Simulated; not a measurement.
MgIn$_{2}$O$_{4}$ (I-4), relaxed with PBE (plane waves, PAW): a = 4.8374 Å, b = 4.8374 Å, c = 9.9841 Å, α = 90.00°, β = 90.00°, γ = 90.00°.

- gap (eV) = 1.38
- ΔH_f (eV/atom) = -1.65
- B₀ by P(V) fit (GPa) = 65.4
- electron conductivity mass (mₑ) = 0.30

Problem. The same phase is relaxed and computed with PBEsol in the same code. What are the cell and these values now?

Solution. a = b = 4.771 Å, c = 9.896 Å, α = β = γ = 90.00°.

gap (eV): 1.40
ΔH_f (eV/atom): -1.65
B₀ by P(V) fit (GPa): 66.8
electron conductivity mass (mₑ): 0.29

Constructed cells (a structure type filled with these elements, in neither database checked): MgIn2O4, I-4 (In on 2b, In on 2d, Mg on 2a, O on 8g). Unstable at this level: MgIn2O4, I-4 (In on 2b, In on 2d, Mg on 2a, O on 8g) with PBEsol. All cells were relaxed under the symmetry of their starts (and spin orders); stability against distortions was not tested throughout. Scalar-relativistic: spin–orbit coupling is off unless named, which matters more the heavier the elements.

Potentials: the earlier of the program's two PAW sets. The files were generated under PBE; for other functionals the program regenerates the frozen cores, and for LDA and PBEsol the local potential too.

The program is a plane-wave DFT code.

Formation energies count from the lowest solids of the elements computed at the same level, not from gases.
